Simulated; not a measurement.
A starting guess for NbAlB:

```
CELL_PARAMETERS angstrom
      1.61450    -7.03570     0.00000
      1.61450     7.03570     0.00000
      0.00000     0.00000     3.11910
ATOMIC_POSITIONS crystal
  Al 0.69871 0.30129 0.25000
  Al 0.30129 0.69871 0.75000
  B  0.46636 0.53364 0.75000
  B  0.53364 0.46636 0.25000
  Nb 0.08953 0.91047 0.75000
  Nb 0.91047 0.08953 0.25000
```

**Question.** What pressure and largest force component does DFT-PBE with PAW potentials find here?

**Answer.** 16.6 GPa and 0.68 eV/Å.

**Question.** Cell and atoms are relaxed under the start's symmetry. What changes?

**Answer.** The volume grows by 8.1 % and the energy changes by -56 meV/atom; space group Cmcm. Structure at the end of this first relaxation, on a coarse k-mesh:
```
CELL_PARAMETERS angstrom
      1.66550    -7.35679     0.00000
      1.66550     7.35679     0.00000
      0.00000     0.00000     3.12617
ATOMIC_POSITIONS crystal
  Al 0.70008 0.29992 0.25000
  Al 0.29992 0.70008 0.75000
  B  0.46988 0.53012 0.75000
  B  0.53012 0.46988 0.25000
  Nb 0.08811 0.91189 0.75000
  Nb 0.91189 0.08811 0.25000
```

The start of the workflow was typed in or built on a structure type; neither database checked (COD, Materials Project) lists it. Its standing as an ambient phase is unchecked. The cell was relaxed with PBE under the symmetry of its start; whether a distortion lowers the energy is not shown. The run is not spin-polarised.

Potentials: the earlier of the program's two PAW sets.
